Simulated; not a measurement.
```yaml
crystal:
  lattice:
    - [0.0, 2.6085639698, 2.6085639698]
    - [2.6085639698, 0.0, 2.6085639698]
    - [2.6085639698, 2.6085639698, 0.0]
  atoms:
    - { symbol: Pa, position: [0.5, 0.5, 0.5], spin: 2.0 }
    - { symbol: B, position: [0.0, 0.0, 0.0] }
basis:
  ecutwfc: 420
  ecutrho_ratio: 4
kpoints:
  mp_grid: { grid: [6, 6, 6] }
hamiltonian:
  xc: pbe
scf:
  occupations: { method: gaussian, width: 0.05 }
output:
  forces: true
  stress: true
  eigenvalues: true
  populations: true
magnetization:
  spin_polarized: true
```

Problem. What does this input ask for?

Solution. It asks for a single-point calculation of PaB with PBE (scalar-relativistic), a cutoff of 420 eV (density cutoff 4 times that), a Γ-centred 6×6×6 mesh and Gaussian smearing of 0.05 eV, with collinear spin, starting moments 2.00, 0.00 μB on the atoms in order. Forces, stress and eigenvalues are wanted, and also Löwdin populations.

Problem. How large is the problem?

Solution. 16 valence electrons, 725 plane waves at Γ, 48 symmetry operations and 16 irreducible k-points; it took 12 SCF iterations in all.

This is a trial structure made by placing the elements on a prototype's sites, so it needn't be the stable form.

Run time: the PBE single point behind this (2 atoms in its input) took 3.3 s of wall time on 2 threads (processor not recorded). The program was a development build.
